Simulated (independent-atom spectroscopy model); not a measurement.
# Neutron scattering length density of Ba₂LaCu₃O₇

Material: Ba₂LaCu₃O₇, density 6.421 g/cm³ (from a DFT-relaxed cell). Calculated from tabulated bound coherent scattering lengths (real part) and cross sections, with absorption scaled as 1/v; nuclear scattering only.

Wavelength 1.798 Å.

- Scattering length density: 4.44 × 10⁻⁶ Å⁻²
- Critical q: 0.0149 Å⁻¹
- Absorption coefficient: 0.122 cm⁻¹
- Incoherent coefficient: 0.0166 cm⁻¹
- N × coherent cross section (no crystal structure): 0.362 cm⁻¹
- 1/e length, absorption and incoherent: 72.4 mm
- X-ray scattering length density at Cu Kα (rₑNΣf₁, Henke): 46.1 × 10⁻⁶ Å⁻²
